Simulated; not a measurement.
YN (rock salt, Fm-3m) under volume change, r²SCAN in a plane-wave PAW code, scaled uniformly.

| V (Å³/atom) | E − E(relaxed) (meV/atom) | P (GPa) | gap on the k-mesh (eV) |
|---|---|---|---|
| 13.348 | 73.9 | 19.45 | 0.40 |
| 13.788 | 31.0 | 11.93 | 0.47 |
| 14.228 | 7.3 | 5.50 | 0.53 |
| 14.669 | 0.0 | -0.01 | 0.58 |
| 15.109 | 6.7 | -4.72 | 0.63 |
| 15.549 | 25.3 | -8.75 | 0.67 |
| 15.989 | 54.2 | -12.21 | 0.71 |

**Question.** What does a third-order Birch–Murnaghan fit give for V₀, B₀ and B′?

**Answer.** V₀ = 14.67 Å³/atom, B₀ = 169 GPa, B′ = 4.2.

**Question.** How does the gap respond to pressure near equilibrium?

**Answer.** dE_g/d ln V ≈ 1.7 eV, so dE_g/dP = −(dE_g/d ln V)/B₀ ≈ -9.8 meV/GPa (for the gap sampled on this mesh).

Symmetry was held in the r²SCAN relaxation. The run is not spin-polarised. Scalar-relativistic: spin–orbit coupling is off unless named, which matters more the heavier the elements.

Potentials: the later of the program's two PAW sets.
